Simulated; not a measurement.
Consider the following.

SrCl₂ (fluorite, space group No. 225), a = 6.908 Å, b = 6.908 Å, c = 6.908 Å, α = 90.00°, β = 90.00°, γ = 90.00°; the cell used has 3 atoms.

This is the PBEsol-relaxed structure.

### Question
All from plane-wave PAW PBEsol, unless another level is named. Estimate the electronic dielectric constant ε∞ (DFPT).

### Answer
3.02.

### Question
Predict the Born charges (a third of the trace).

### Answer
Sr +2.49, Cl -1.25 e.

Space group Fm-3m (fluorite). The cell was relaxed with PBEsol under the symmetry of its start. Scalar-relativistic: spin–orbit coupling is off unless named, which matters more the heavier the elements.

Potentials: the later of the program's two PAW sets.
